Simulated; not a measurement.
KMgH3N2 and a variant

Base: a structure deposited in the COD, its atoms then relaxed with r2SCAN in this cell.

Space group Pnma (No. 62); a = 9.3497, b = 3.6631, c = 9.8901 Å.

| site | Wyckoff | site symmetry | x | y | z |
| --- | --- | --- | --- | --- | --- |
| K | 4c | .m. | 0.2353 | 0.7500 | 0.1706 |
| Mg | 4c | .m. | 0.0385 | 0.2500 | 0.3971 |
| H9 | 4c | .m. | 0.2344 | 0.7500 | 0.4598 |
| H13 | 8d | 1 | 0.4538 | 0.0338 | 0.3613 |
| N21 | 4c | .m. | 0.1252 | 0.7500 | 0.4581 |
| N25 | 4c | .m. | 0.4912 | 0.2500 | 0.3072 |

One atom of each set is listed.

Method: Kohn–Sham DFT, r2SCAN, plane waves and PAW, scalar-relativistic, 500 eV cutoff, Γ-centred 3×8×3 k-points, Fermi–Dirac smearing 0.02 eV.

(1) Variant: all 4 Mg of one site replaced by Sr, ions relaxed, the cell held. What happens to the gradients (10²¹ V/m²)?

Answers

(1) 

| site | atoms alike | V_zz base | η base | V_zz variant | η variant |
| --- | --- | --- | --- | --- | --- |
| K | 4 | -1.93 | 0.97 | 1.85 | 0.69 |
| Mg | 4 | 1.28 | 0.51 | Sr -14.94 | 0.26 |
| H9 | 4 | 3.98 | 0.01 | 3.86 | 0.01 |
| H13 | 8 | 3.91 | 0.12 | 3.86 | 0.12 |
| N21 | 4 | 6.03 | 0.01 | 6.28 | 0.38 |
| N25 | 4 | -7.42 | 0.79 | 6.33 | 0.87 |

The largest change of V_zz along a kept axis among the elements kept is on N21, from 6.03 to 6.28. In per cent, |V_zz| changes by -3 to -1 on H, +4 on N (all sites that start above 0.5, bar those whose gradient vanishes or changes sign or whose main axis turns by over 40°). Where |V_zz| stays above 0.1 and the axes keep their order, η moves most on N21, from 0.01 to 0.38. On N25, K the largest principal value lies along another axis in the second run, so the two V_zz can't be compared directly.

The Sr atoms stand 3.37 Å apart, so this is an ordered compound, not a dilute alloy. The relaxation keeps the symmetry of the start, which can hold atoms on axes and η at zero.

For the variant: The substituted crystal keeps its parent's cell, where the r2SCAN pressure is 8 GPa, so with r2SCAN the cell would grow if it were relaxed. Without spin–orbit coupling (the program notes it for Sr) the gradients can shift by some per cent, and by up to a factor of two, as the program warns.

Time and hardware: of two timed runs behind this (inputs of 28 atoms), the shorter took 4 min of wall time and the longer 6.1 min, on 2 threads of Arm Neoverse V2. Launch command: `dft run input.yaml --threads 2 --pin off --max-ram 5120MiB --backend cpu --events-out ev --progress --plain --runs-dir out`. The hosts were shared, so the times are rough. The program was a development build.
